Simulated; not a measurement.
A geometry of AlNi$_{3}$ away from equilibrium: step 11 of the relaxation of a randomly generated symmetric cell of AlNi3 (space group No. 10). Level of theory: PBEsol (plane waves to 420 eV, PAW, scalar-relativistic). Γ-centred k-mesh 14×6×10 on the run's cell (coarser than for final values), Fermi–Dirac smearing 0.05 eV.

```
AlNi3
1.0
    2.42704     0.00000     0.24859
    0.00000     6.63098     0.00000
   -0.67669     0.00000     3.65131
Al Ni
1 3
Direct
  0.00000   0.00000   0.50000
  0.00000   0.66746   0.50000
  0.00000   0.33254   0.50000
  0.50000   0.00000   0.00000
```
Spin-polarised start, with parallel moments on Ni.

Problem. Which atoms carry the largest force, and which way does it point?

Solution. 0.02 eV/Å, on Ni2, Ni3 (atoms numbered as listed); on Ni2 its components are (0.00, -0.02, 0.00).

Problem. What is the pressure?

Solution. +7.6 GPa, compression positive.

Spin state reached: ferromagnetic (net 0.31 μB/atom), from parallel starting moments; other spin orders were not run from this start.

The run could not lose the symmetry of its start: the end is stationary, and may be a saddle point rather than a minimum.

The end of the path is a generated cell of AlNi3: the first start was made by a random draw of sites in a space group, and the end was not matched to a known phase here, so it may be hypothetical. Known forms of AlNi3 include space group No. 221.
